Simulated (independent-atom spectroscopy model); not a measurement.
## X-ray reflectivity of Cr / Al₂O₃

Model calculation of the specular X-ray reflectivity by Parratt recursion with Névot-Croce roughness and Henke factors; no beam divergence or background; θ is the grazing angle of incidence, not 2θ. Photon energy 8047.8 eV; layers from the top.

```tsv
layer	density (g/cm³)	thickness (nm)	roughness of its top (nm)
Cr	6.62	2.87	0.73
Al₂O₃	3.95	substrate	0.84
```

(θ (°), log₁₀ R): (0.100, -0.02), (0.150, -0.04), (0.200, -0.06), (0.250, -0.08), (0.300, -0.51), (0.350, -0.96), (0.400, -1.23), (0.450, -1.43), (0.500, -1.61), (0.550, -1.78), (0.600, -1.93), (0.650, -2.08), (0.700, -2.23), (0.750, -2.38), (0.800, -2.52), (0.850, -2.68), (0.900, -2.83), (0.950, -2.98), (1.000, -3.14), (1.050, -3.31), (1.100, -3.48), (1.150, -3.65), (1.200, -3.83), (1.250, -4.01), (1.300, -4.19), (1.350, -4.38), (1.400, -4.56), (1.450, -4.74), (1.500, -4.90), (1.550, -5.05), (1.600, -5.19), (1.650, -5.31), (1.700, -5.42), (1.750, -5.52), (1.800, -5.61), (1.850, -5.71), (1.900, -5.80), (1.950, -5.90), (2.000, -6.00), (2.050, -6.11)

The reflectivity stays below one half from 0.3° on. Away from its ends the grid shows no minima deeper than 0.02 in log₁₀ R, and log₁₀ R is -6.1 at 2.05°.
